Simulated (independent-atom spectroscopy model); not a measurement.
Calculated for a thin film: kinematic factor at the mean atomic weight, Rutherford cross section in the laboratory frame with L'Ecuyer screening, area = atoms × cross section. Energy loss, isotope splitting and nuclear resonances are left out, resolution is ideal, and atoms about as light as the ion give no peak. Conditions: 2.3 MeV ⁴He ions, scattering angle 170°.

Q: Which composition gives this spectrum?

| energy (keV) | relative intensity |
| --- | --- |
| 1271 | 2.6 |
| 2069 | 30.9 |
| 2122 | 100.0 |

In this model the signal per atom, relative to the largest, is 0.0263 for the peak at 1271, 0.618 for the peak at 2069, 1.00 for the peak at 2122.

A. Sm₂Al₄Au
B. SmAl₂Au₂
C. SmAl₇Au₃
D. SmAlAu

A: B. Assignments: 1271 Al, 2069 Sm, 2122 Au. Intensity over signal per atom gives Al 2.6/0.0263 ≈ 100, Sm 30.9/0.618 ≈ 50, Au 100.0/1.00 ≈ 100, in the ratio 2 : 1 : 2.
